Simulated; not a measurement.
## Computed properties of Cr$_{3}$NiB

Cr3NiB:
```cif
data_BCr3Ni
_chemical_formula_sum 'Cr3 Ni1 B1'
_space_group_name_H-M_alt 'P 1'
_space_group_IT_number 1
_cell_length_a 3.79543
_cell_length_b 3.79543
_cell_length_c 3.79543
_cell_angle_alpha 90.000
_cell_angle_beta 90.000
_cell_angle_gamma 90.000
loop_
_space_group_symop_operation_xyz
  'x, y, z'
loop_
_atom_site_label
_atom_site_type_symbol
_atom_site_fract_x
_atom_site_fract_y
_atom_site_fract_z
_atom_site_occupancy
Cr1 Cr 0.50000 0.50000 0.00000 1
Cr2 Cr 0.00000 0.50000 0.50000 1
Cr3 Cr 0.50000 0.00000 0.50000 1
Ni1 Ni 0.00000 0.00000 0.00000 1
B1 B 0.50000 0.50000 0.50000 1
```

Space group Pm-3m (No. 221), anti-perovskite; conventional cell a = b = c = 3.795 Å, α = β = γ = 90.00°.

Method: plane-wave PAW PBEsol. Geometry: relaxed at this level of theory. Other levels are named where they apply.

Cell and energy:

```
Quantity                                                      Value
-----------------------------------------------------  ------------
Volume per atom                                            10.93 Å³
Density                                                  6.85 g/cm³
Formation energy from the elements (no fitted shifts)  0.36 eV/atom
```

Electronic structure:

```
Property                                                                   Result
------------------------------------  -------------------------------------------
Electronic character                                            metallic (no gap)
Density of states at the Fermi level  1.1 states/eV per atom (mean over ±0.08 eV)
```

Magnetism:

```
Item                                              Result
--------------  ----------------------------------------
Magnetic order  non-magnetic (starting moments vanished)
```

Mechanics:

```
Item                                                                           Value
--------------------------------------------  --------------------------------------
Bulk modulus (Birch–Murnaghan fit)                                           228 GPa
Pressure derivative B′                                                           4.2
Elastic constants (relaxed ions, GPa)              C11 = 492, C12 = 96.8, C44 = 78.8
Mechanical stability                          stable (all eigenvalues of C positive)
Hill bulk and shear moduli                                           228 and 115 GPa
Young's modulus                                                              295 GPa
Poisson's ratio                                                                 0.28
Debye temperature from the elastic constants                                   613 K
```

Phonons:

```
Item                                            Value
-----------------------------  ----------------------
Highest zone-centre frequency               899 cm^-1
Zone-centre stability          no imaginary mode at Γ
```

The start of the workflow was typed in or built on a structure type; neither database checked (COD, Materials Project) lists it. Whether it is the stable phase at ambient conditions was not checked. The cell was relaxed with PBEsol under the symmetry of its start. The workflow began spin-polarised and lost its moments. The volume moved by -26 % from the start of the relaxation. Its formation energy is positive at this level, so the cell may be metastable or incomplete. As this level gives no gap, shear constants depend on the k-mesh and smearing (Fermi–Dirac, 0.1 eV here). As this level gives no gap, phonon frequencies hold no LO–TO term and depend on the k-mesh and smearing (Fermi–Dirac, 0.1 eV here). On the denser mesh and wider smearing of the elastic run this cell carries a stress of 0.4 GPa. The references are the lowest solids computed at this level, not always the standard phases.

Potentials: the earlier of the program's two PAW sets. The files were generated under PBE; for other functionals the program regenerates the frozen cores, and for LDA and PBEsol the local potential too.
